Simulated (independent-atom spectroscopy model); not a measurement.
# X-ray reflectivity of MoSe₂ / TiO₂ / SiC / Al₂O₃

Model calculation of the specular X-ray reflectivity by Parratt recursion with Névot-Croce roughness and Henke factors; no beam divergence or background; θ is the grazing angle of incidence, not 2θ. Photon energy 8047.8 eV; layers from the top.

```
layer  density (g/cm³)  thickness (nm)  roughness of its top (nm)
MoSe₂             5.98            11.6                        0.9
 TiO₂              4.1            16.1                       0.42
  SiC             3.12            4.19                       0.86
Al₂O₃             3.95       substrate                       0.97
```

(θ (°), log₁₀ R): (0.080, -0.01), (0.110, -0.02), (0.140, -0.02), (0.170, -0.03), (0.200, -0.03), (0.230, -0.04), (0.260, -0.06), (0.290, -0.15), (0.320, -0.28), (0.350, -0.62), (0.380, -0.76), (0.410, -1.00), (0.440, -1.60), (0.470, -2.02), (0.500, -1.88), (0.530, -2.11), (0.560, -2.48), (0.590, -2.22), (0.620, -2.07), (0.650, -2.18), (0.680, -2.51), (0.710, -2.79), (0.740, -2.81), (0.770, -2.91), (0.800, -3.27), (0.830, -3.83), (0.860, -3.62), (0.890, -3.38), (0.920, -3.36), (0.950, -3.42), (0.980, -3.46), (1.010, -3.51), (1.040, -3.61), (1.070, -3.77), (1.100, -3.98), (1.130, -4.28), (1.160, -4.79), (1.190, -5.30), (1.220, -4.79), (1.250, -4.54), (1.280, -4.51), (1.310, -4.56), (1.340, -4.52), (1.370, -4.45), (1.400, -4.47), (1.430, -4.65), (1.460, -5.01), (1.490, -5.59), (1.520, -6.21), (1.550, -6.65)

The reflectivity stays below one half from 0.35° on. Away from its ends the grid shows 5 minima deeper than 0.02 in log₁₀ R, and log₁₀ R is -6.6 at 1.55°.
